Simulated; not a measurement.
Notes on Sn₂Au

```
Au Sn
1.0
     6.38495    0.00000    0.00000
     0.00000    6.38495    0.00000
     0.00000    0.00000    6.38495
Au Sn
4 8
Direct
  0.00000 0.00000 0.00000
  0.50000 0.00000 0.50000
  0.50000 0.50000 0.00000
  0.00000 0.50000 0.50000
  0.37530 0.37530 0.37530
  0.12470 0.62470 0.87530
  0.87530 0.12470 0.62470
  0.62470 0.87530 0.12470
  0.62470 0.62470 0.62470
  0.87530 0.37530 0.12470
  0.12470 0.87530 0.37530
  0.37530 0.12470 0.87530
```

Level: LDA, no spin polarisation; 420 eV; 6×6×6 Γ-centred mesh; fermi-dirac occupations (width 0.1 eV); the program, fixed geometry.

Q: What does the stress say?

A: The pressure is 10.6 GPa (compression positive), so with the atoms held at these fractions the cell would first expand.

Q: Give the Bader charges.

A: Bader charges in e: Sn +0.51, Au -1.02. In the mean Sn gives up most and Au takes most.

Q: Metal or insulator?

A: It is a metal, with about 6.6 states/eV a cell as the mean within 0.25 eV of the Fermi level, mostly Sn p (80 %).

Q: What is the formation energy?

A: -0.07 eV an atom against the elements' usual phases (free molecules for gases, crystals otherwise, with no correction for O₂ or N₂), so it is bound against them; other compounds may still compete. Relaxing would lower it.

Q: What do density and ELF say about some of the short contacts?

A: Au–Sn at 2.65 Å: least valence density 0.44 e/Å³ and ELF 0.39 there. Sn–Sn at 2.76 Å: least valence density 0.38 e/Å³ and ELF 0.60 there. Both are smooth PAW fields, read partly inside the augmentation spheres.

Origin: a known structure type with other elements, at an estimated volume, so it need not be a known compound.

Time and hardware: the run behind this (12 atoms in its input) took 3.2 min (wall time) on one thread (processor not recorded). The program was a development build.
